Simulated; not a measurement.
Cs2LiAlF6:
Space group P-3m1 (No. 164); a = b = 6.194 Å, c = 4.968 Å, α = β = 90.00°, γ = 120.00°

| atom | site | symmetry | x | y | z |
|---|---|---|---|---|---|
| Cs | 2d | 3m. | 0.3333 | 0.6667 | 0.2280 |
| Li | 1a | -3m. | 0.0000 | 0.0000 | 0.0000 |
| Al | 1b | -3m. | 0.0000 | 0.0000 | 0.5000 |
| F | 6i | .m. | 0.2692 | 0.1346 | 0.2790 |

Relaxed at zero pressure with DFT-r²SCAN with PAW potentials.

Q: The volume is raised by 9 % and shape and atoms relax at that volume. What pressure results, and how do the axes share the change?

A: -1.9 GPa; a 3.2 %, b 3.2 %, c 2.3 %; the energy rises by 10 meV/atom.

Q: The gap sampled on the k-mesh is 8.15 eV before. And after?

A: 7.54 eV.

Q: Give the new structure.

A: 
Space group P-3m1 (No. 164); a = b = 6.3936 Å, c = 5.0827 Å, α = β = 90.00°, γ = 120.00°

| atom | site | symmetry | x | y | z |
|---|---|---|---|---|---|
| Cs | 2d | 3m. | 0.3333 | 0.6667 | 0.2459 |
| Li | 1a | -3m. | 0.0000 | 0.0000 | 0.0000 |
| Al | 1b | -3m. | 0.0000 | 0.0000 | 0.5000 |
| F | 6i | .m. | 0.2615 | 0.1307 | 0.2827 |

The phase is kept; no other phase was compared at this pressure.

The first step of the workflow began from a Materials Project structure, measured or hypothetical; the Crystallography Open Database copy checked does not list it. Its standing as an ambient phase is unchecked. Symmetry was held in the r²SCAN relaxation; whether a distortion lowers the energy is not shown. Scalar-relativistic: spin–orbit coupling is off unless named, which matters more the heavier the elements.

Potentials: the later of the program's two PAW sets.
